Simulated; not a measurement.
The relaxed structure here is a generated cell of Ir: the first start was made by placing the elements on the sites of a structure type, and the end was not matched to a known phase here, so it may be hypothetical. Known forms of Ir include space group No. 225.

A relaxed structure of Ir. Space group Ia-3 (No. 206), AFLOW prototype A_cI16_206_c (as in Si). Calculation: r2SCAN (plane waves to 500 eV, PAW, scalar-relativistic).

```cif
data_Ir16
_chemical_formula_sum 'Ir16'
_space_group_name_H-M_alt 'Ia-3'
_space_group_IT_number 206
_space_group_name_Hall '-I 2b 2c 3'
_cell_length_a 6.62303
_cell_length_b 6.62303
_cell_length_c 6.62303
_cell_angle_alpha 90.000
_cell_angle_beta 90.000
_cell_angle_gamma 90.000
loop_
_atom_site_label
_atom_site_type_symbol
_atom_site_symmetry_multiplicity
_atom_site_Wyckoff_symbol
_atom_site_fract_x
_atom_site_fract_y
_atom_site_fract_z
_atom_site_occupancy
Ir1 Ir 16 c 0.12768 0.12768 0.12768 1
```
(The calculation used a cell of 8 atoms; values per cell refer to that cell.)

```yaml
volume_per_atom: 18.16 Å³
band_gap: no gap (metallic)
Density of states at the Fermi level: about 0.27 states/eV/atom (0.05 eV Fermi–Dirac broadening, 10×10×10 k-mesh)
shortest_distances: Ir–Ir 2.34 Å
k-mesh: 10×10×10
```

Band energies at high-symmetry points (eV from the Fermi level; labels of this space group; no spin-orbit coupling), from −5 eV up to 3.6 eV:

```tsv
point	energies
Γ	-4.89 -4.80 -4.80 -4.80 -4.57 -4.57 -4.57 -3.71 -3.71 -3.71 -3.25 -3.25 -3.25 -2.88 -2.88 -1.92 -1.92 -1.92 -1.25 -1.25 -1.25 -0.96 -0.96 -0.50 -0.50 -0.50 1.57 1.57 1.57 3.35 3.35 3.35 3.36 3.38 3.38
H	-4.30 -4.30 -4.19 -4.19 -4.19 -4.08 -4.08 -4.08 -4.08 -4.08 -3.26 -2.96 -2.93 -2.93 -2.93 -2.56 -2.56 -2.56 -2.51 -2.51 -2.51 -2.17 -2.17 -2.17 0.92 0.92 0.92 1.07 1.07 1.07 1.51 1.51 1.51 1.51
N	-4.29 -4.29 -3.82 -3.82 -3.45 -3.45 -3.23 -3.23 -3.06 -3.06 -2.34 -2.34 -2.22 -2.22 -1.83 -1.83 -1.25 -1.25 -0.54 -0.54 0.43 0.43 0.55 0.55 1.11 1.11 1.19 1.19 2.57 2.57
P	-4.55 -4.55 -4.55 -4.55 -4.44 -4.44 -4.44 -4.44 -4.04 -4.04 -4.04 -4.04 -2.32 -2.32 -2.32 -2.32 -1.64 -1.64 -1.64 -1.64 -1.40 -1.40 -1.40 -1.40 0.70 0.70 0.70 0.70 0.96 0.96 0.96 0.96
```

No spin polarisation in the result.

The run could not lose the symmetry of its start, so the end can be a saddle point.
